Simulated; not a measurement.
# CaTiO₃: computed property card

CaTiO₃:
```yaml
crystal:
  lattice:
    - [2.72919, 1.57570, 4.53469]
    - [-2.72919, 1.57570, 4.53469]
    - [0.00000, -3.15140, 4.53469]
  atoms:
    - { symbol: Ca, position: [0.27888, 0.27888, 0.27888] }
    - { symbol: Ca, position: [0.77888, 0.77888, 0.77888] }
    - { symbol: Ti, position: [0.01789, 0.01789, 0.01789] }
    - { symbol: Ti, position: [0.51789, 0.51789, 0.51789] }
    - { symbol: O, position: [0.74838, 0.18005, 0.32509] }
    - { symbol: O, position: [0.32509, 0.74838, 0.18005] }
    - { symbol: O, position: [0.18005, 0.32509, 0.74838] }
    - { symbol: O, position: [0.82509, 0.68005, 0.24838] }
    - { symbol: O, position: [0.24838, 0.82509, 0.68005] }
    - { symbol: O, position: [0.68005, 0.24838, 0.82509] }
```

Space group R3c (No. 161); conventional cell a = 5.4584 Å, b = 5.4584 Å, c = 13.6041 Å, α = 90.00°, β = 90.00°, γ = 120.00°.

Method: PBE in a plane-wave PAW code. Structure relaxed to zero pressure with the same functional. Other levels are named where they apply.

### Cell and energy

Volume per atom: 11.70 Å³
Density: 3.86 g/cm³
Formation energy from the elements (no fitted shifts): -3.12 eV/atom

### Electronic structure

Band gap: 3.00 eV (indirect)
Valence-band maximum: at F
Conduction-band minimum: off the standard path, at k = (-0.073, -0.073, 0.031) in fractions of the reciprocal vectors
Smallest direct gap on the standard path: 3.10 eV
Electron effective mass: 1.3, 2.0, 2.9 mₑ (principal values)
Hole effective mass: 2.2, 3.8, 5.2 mₑ (principal values)

### Magnetism

Magnetic order: non-magnetic (starting moments vanished)

### Mechanics

Bulk modulus (Birch–Murnaghan fit): 115 GPa
Pressure derivative B′: 7.6

The start of the workflow was typed in or built on a structure type; neither database checked (COD, Materials Project) lists it. COD files the formula under space group No. 11, 62, 65, 140, 221. Its standing as an ambient phase is unchecked. Symmetry was held in the PBE relaxation; whether a distortion lowers the energy is not shown. The workflow began spin-polarised and lost its moments. The references are the lowest solids computed at this level, not always the standard phases (solids in place of the gases).

Potentials: the earlier of the program's two PAW sets.
